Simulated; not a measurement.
# How much do the gradients of MoS2 with phosphorus replacing Mo depend on the method?

Cell: a supercell of MoS2 (space group P6_3/mmc) built from an entry of the Crystallography Open Database (COD), with the ions relaxed around the defect (PBE).

```cif
data_Mo7PS16
_symmetry_space_group_name_H-M 'P-6m2'
_symmetry_Int_Tables_number 187
_cell_length_a 6.3380
_cell_length_b 6.3380
_cell_length_c 12.3240
_cell_angle_alpha 90.000
_cell_angle_beta 90.000
_cell_angle_gamma 120.000
loop_
_atom_site_label
_atom_site_type_symbol
_atom_site_symmetry_multiplicity
_atom_site_Wyckoff_symbol
_atom_site_fract_x
_atom_site_fract_y
_atom_site_fract_z
P P 1 a 0.0000 0.0000 0.0000
Mo2 Mo 3 j 0.0007 0.5003 0.0000
Mo5 Mo 3 k 0.1667 0.8333 0.5000
Mo8 Mo 1 f 0.6667 0.3333 0.5000
S9 S 2 g 0.0000 0.0000 0.3740
S10 S 6 n 0.0000 0.5000 0.3737
S13 S 6 n 0.1641 0.8359 0.8777
S16 S 2 i 0.6667 0.3333 0.8736
```

One atom of each set is listed.

First run. All values are calculated (DFT, PBE, plane waves and PAW, scalar-relativistic, 420 eV cutoff, Γ-centred 4×4×2 k-points, Fermi–Dirac smearing 0.01 eV, cell charge +1), not measured.

```tsv
site	V_zz (10²¹ V/m²)	η
P	-1.67	0.00
Mo2	-10.91	0.41
Mo5	-6.74	0.01
Mo8	-6.68	0.00
S9	-4.94	0.00
S10	-4.79	0.01
S13	5.55	0.97
S16	-6.15	0.00
```

Second run. The same atoms and settings, except that the functional is r2SCAN and the cutoff is 500 eV.

Task: What does the second run give?

Result: 

```csv
site,V_zz,η,change of V_zz
P,-1.57,0.00,+0.10
Mo2,-11.43,0.31,-0.52
Mo5,-6.79,0.00,-0.05
Mo8,-6.74,0.00,-0.06
S9,-5.00,0.00,-0.06
S10,-4.84,0.01,-0.05
S13,5.93,0.93,+0.38
S16,-6.15,0.00,0.00
```

The largest change of V_zz is on Mo2, from -10.91 to -11.43. In per cent, |V_zz| changes by +1 to +5 on Mo, 0 to +7 on S (all sites that start above 2).

The run isn't spin-polarised, and a state with spin may lie lower. The defect repeats with the cell of 24 atoms, so it feels its images: sites between two images don't show the values beside a lone defect, and zeros or small values of η there can come from the images' arrangement. Mo and S carry a gradient in the pure host already, so the values there aren't the defect's effect alone. The relaxation keeps the site symmetry -6m2 of the start, so the impurity can't leave its site; a distortion that would localise the partly filled state isn't explored. A uniform background compensates the cell's charge. The defect cell has no gap above 0.1 eV on its mesh, so the values can hang on the smearing and the k-mesh. Without spin–orbit coupling (the program notes it for Mo) the gradients can shift by some per cent, and by up to a factor of two, as the program warns.

Of two timed runs behind this (inputs of 24 atoms), the shorter took 3.5 min of wall time and the longer 3.7 min, on one thread of Arm Neoverse V1. Launch command: `dft run input.yaml --threads 1 --pin off --max-ram 3072MiB --backend cpu --events-out ev --progress --plain --runs-dir out`. The machines were shared, and the program was a development build.
